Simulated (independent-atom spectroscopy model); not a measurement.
## X-ray reflectivity of CoSi₂ / Al₂O₃

Simulated: specular X-ray reflectivity by Parratt recursion with Névot-Croce roughness and Henke factors; no beam divergence or background; θ is the grazing angle of incidence, not 2θ. Photon energy 8047.8 eV; layers from the top.

| layer | density (g/cm³) | thickness (nm) | roughness of its top (nm) |
| --- | --- | --- | --- |
| CoSi₂ | 4.41 | 47.4 | 0.23 |
| Al₂O₃ | 3.95 | substrate | 0.65 |

(θ (°), log₁₀ R): (0.070, -0.02), (0.090, -0.02), (0.110, -0.03), (0.130, -0.03), (0.150, -0.04), (0.170, -0.05), (0.190, -0.06), (0.210, -0.07), (0.230, -0.09), (0.250, -0.11), (0.270, -0.16), (0.290, -0.30), (0.310, -0.64), (0.330, -0.85), (0.350, -1.10), (0.370, -1.23), (0.390, -1.35), (0.410, -1.55), (0.430, -1.63), (0.450, -1.69), (0.470, -1.84), (0.490, -1.97), (0.510, -1.99), (0.530, -2.06), (0.550, -2.19), (0.570, -2.28), (0.590, -2.29), (0.610, -2.35), (0.630, -2.47), (0.650, -2.55), (0.670, -2.55), (0.690, -2.59), (0.710, -2.69), (0.730, -2.78), (0.750, -2.79), (0.770, -2.80), (0.790, -2.88), (0.810, -2.98), (0.830, -3.00), (0.850, -3.00), (0.870, -3.05), (0.890, -3.15), (0.910, -3.20), (0.930, -3.18), (0.950, -3.21), (0.970, -3.29), (0.990, -3.36), (1.010, -3.37), (1.030, -3.36), (1.050, -3.42)

The reflectivity stays below one half from 0.31° on. Away from its ends the grid shows no minima deeper than 0.02 in log₁₀ R, and log₁₀ R is -3.4 at 1.05°.
